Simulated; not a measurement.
### Question
Monolayer V₂OSeTe (V2Se2O-type, P4mm in the vacuum cell, 5 atoms) is relaxed with PBE (plane waves, PAW). What in-plane lattice and thickness result?

### Answer
a = 3.913 Å; 3.70 Å between the outermost nuclei.

Electronic character: metallic. Work function: 5.25 from the upper, 4.68 eV from the lower vacuum level. Step of the vacuum level across the layer: 0.57 eV. Magnetic order: antiferromagnetic. Net moment: 0.00 μB per atom.

The layer was typed in or built on a layer type; whether it exists free-standing was not checked. Symmetry was held in the PBE relaxation, as lowered by the spin order; its stability against distortions is not shown here. Magnetic state: antiferromagnetic, chosen from 3 collinear starts compared on coarse meshes (ties went to the first, and starts can fall back to one state), not a proven ground state. No Hubbard U is applied. The compound may be a true metal, but semilocal functionals without U, or a wrong spin order, can also close a gap. Scalar-relativistic: spin–orbit coupling is off unless named, which matters more the heavier the elements.

Potentials: the later of the program's two PAW sets.
